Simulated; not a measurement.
Data:

AlPt$_{3}$C:
```cif
data_CAlPt3
_chemical_formula_sum 'Al1 Pt3 C1'
_space_group_name_H-M_alt 'P 1'
_space_group_IT_number 1
_cell_length_a 4.13254
_cell_length_b 4.13254
_cell_length_c 4.13254
_cell_angle_alpha 90.000
_cell_angle_beta 90.000
_cell_angle_gamma 90.000
loop_
_space_group_symop_operation_xyz
  'x, y, z'
loop_
_atom_site_label
_atom_site_type_symbol
_atom_site_fract_x
_atom_site_fract_y
_atom_site_fract_z
_atom_site_occupancy
Al1 Al 0.00000 0.00000 0.00000 1
Pt1 Pt 0.00000 0.50000 0.50000 1
Pt2 Pt 0.50000 0.00000 0.50000 1
Pt3 Pt 0.50000 0.50000 0.00000 1
C1 C 0.50000 0.50000 0.50000 1
```

This is the PBEsol-relaxed structure.

Task: All from the unnamed program at the PBEsol level (PAW), unless another level is named. Estimate the electronic character.

Result: metallic (no gap).

Task: And the density of states at the Fermi level?

Result: 0.56 states/eV per atom (mean over ±0.08 eV).

Task: What about the formation energy from the elements (no fitted shifts)?

Result: 18 kJ/mol-atom.

Task: Predict the gap with spin–orbit coupling.

Result: none (metallic).

Space group Pm-3m (anti-perovskite). The start of the workflow was typed in or built on a structure type; neither database checked (COD, Materials Project) lists it. Its standing as an ambient phase is unchecked. The PBEsol relaxation kept the symmetry of its start. At this level the phase is dynamically unstable (imaginary phonons). The run is not spin-polarised. Its formation energy is positive at this level, so this hypothetical cell is also unstable against decomposition into the elements. The references are the lowest solids computed at this level, not always the standard phases. Spin–orbit coupling is left out wherever it is not named.

Potentials: the earlier of the program's two PAW sets. The files were generated under PBE; for other functionals the program regenerates the frozen cores, and for LDA and PBEsol the local potential too.
